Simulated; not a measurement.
Rb₂S (anti-fluorite)

```yaml
crystal:
  lattice:
    - [0.00000, 3.83683, 3.83683]
    - [3.83683, 0.00000, 3.83683]
    - [3.83683, 3.83683, 0.00000]
  atoms:
    - { symbol: Rb, position: [0.75000, 0.75000, 0.75000] }
    - { symbol: Rb, position: [0.25000, 0.25000, 0.25000] }
    - { symbol: S, position: [0.00000, 0.00000, 0.00000] }
```

E(V) scan at fixed shape, V₀ the volume above. Symmetry pins the atoms to their sites.

Level of theory: PBEsol (plane waves to 420 eV, PAW, scalar-relativistic). k mesh 8×8×8 (Γ-centred), Fermi-Dirac smearing 0.05 eV. The energy includes the smearing's −TS. Compression counts positive. Rb2S was relaxed with its symmetry unable to fall. ΔE is measured from the relaxed starting cell.

```tsv
V (Å³/atom)	ΔE (meV/atom)
31.631	72.6
32.635	47.7
33.639	withheld
34.643	15.4
35.647	6.5
36.651	1.5
37.655	0.0
38.660	1.4
39.664	5.4
40.668	11.5
41.672	19.6
42.676	29.3
43.680	40.4
```

Q: Fit a third-order Birch-Murnaghan form (E₀, V₀, B₀, B₀′ free) to the given rows and predict ΔE at V = 33.639.

A: Least squares on the 12 given rows: ΔE = E₀ + (9V₀B₀/16)·y²·[2 + (B₀′ − 4)y], y = (V₀/V)^(2/3) − 1, with V₀ = 37.655 Å³/atom, B₀ = 17.60 GPa (160.2 GPa = 1 eV/Å³; the term in eV is multiplied by 1000), B₀′ = 4.45, E₀ = 0.00 meV/atom; root-mean-square residual 0.03 meV/atom. At 33.639 the fit gives 28.9 meV/atom; the calculation gives 28.9 meV/atom, the same to the digits shown. For the pressure the fit gives 2.55 GPa against the computed 2.55 GPa.

(A scan under strain: stresses follow from slopes of the energy per volume, elastic moduli from its curvatures.)
